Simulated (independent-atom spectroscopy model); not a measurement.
## X-ray reflectivity of La₂O₃ / GaN

Simulated: specular X-ray reflectivity by Parratt recursion with Névot-Croce roughness and Henke factors; no beam divergence or background; θ is the grazing angle of incidence, not 2θ. Photon energy 8047.8 eV; layers from the top.

| layer | density (g/cm³) | thickness (nm) | roughness of its top (nm) |
| --- | --- | --- | --- |
| La₂O₃ | 6.22 | 9.34 | 0.23 |
| GaN | 6.15 | substrate | 0.31 |

```
θ (°)  log₁₀ R
  0.1    -0.04
 0.15    -0.06
  0.2    -0.09
 0.25    -0.14
  0.3    -0.22
 0.35    -0.86
  0.4    -1.15
 0.45    -1.36
  0.5    -1.59
 0.55    -1.85
  0.6    -2.11
 0.65    -2.36
  0.7    -2.53
 0.75    -2.62
  0.8    -2.67
 0.85    -2.73
  0.9    -2.81
 0.95    -2.94
    1    -3.09
 1.05    -3.25
  1.1    -3.40
 1.15    -3.49
  1.2    -3.52
 1.25    -3.53
  1.3    -3.55
 1.35    -3.61
  1.4    -3.69
 1.45    -3.81
  1.5    -3.94
 1.55    -4.06
  1.6    -4.13
 1.65    -4.16
  1.7    -4.15
 1.75    -4.16
  1.8    -4.19
 1.85    -4.25
  1.9    -4.35
 1.95    -4.46
    2    -4.57
 2.05    -4.64
```

The reflectivity stays below one half from 0.35° on. Away from its ends the grid shows no minima deeper than 0.02 in log₁₀ R, and log₁₀ R is -4.6 at 2.05°.
